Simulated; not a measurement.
MgTe in space group P6_3mc (No. 186; Pearson symbol hP12) at seven volumes, the unnamed program at the HSE06 level (PAW), shape and atoms relaxed at each. One row is withheld.

```tsv
V (Å³/atom)	P (GPa)	gap on the k-mesh (eV)
30.733	4.23	3.75
31.746	2.59	3.59
32.759	1.19	3.43
33.773	-0.01	3.28
34.786	-1.04	3.14
35.799	-1.92	3.00
36.812	?	?
```

Task: Fit the shown pressures and predict the withheld one.

Result: Third-order Birch–Murnaghan: P = (3/2)B₀(x^(7/2) − x^(5/2))[1 + (3/4)(B′ − 4)(x − 1)] with x = (V₀/V)^(2/3). Least squares on the six rows gives V₀ = 33.763 Å³/atom, B₀ = 37.02 GPa, B′ = 4.14. At V = 36.812, x = 0.9440 and P = -2.68 GPa. The run itself gave -2.68 GPa.

Task: Do the same for the gap.

Result: A parabola in y = ln(V/V₀) gives E_g = 3.28 + (-4.9)y + (1)y² eV; at y = 0.0865 that is 2.87 eV. The run gave 2.88 eV.

A made-up cell: these elements were put on the sites of a structure type; the Crystallography Open Database files this formula in space group No. 186, but the cells were not matched. Whether it is the stable phase at ambient conditions was not checked. Symmetry was held in the HSE06 relaxation; its stability against distortions is not shown here. Scalar-relativistic: spin–orbit coupling is off unless named, which matters more the heavier the elements.

Potentials: the later of the program's two PAW sets.
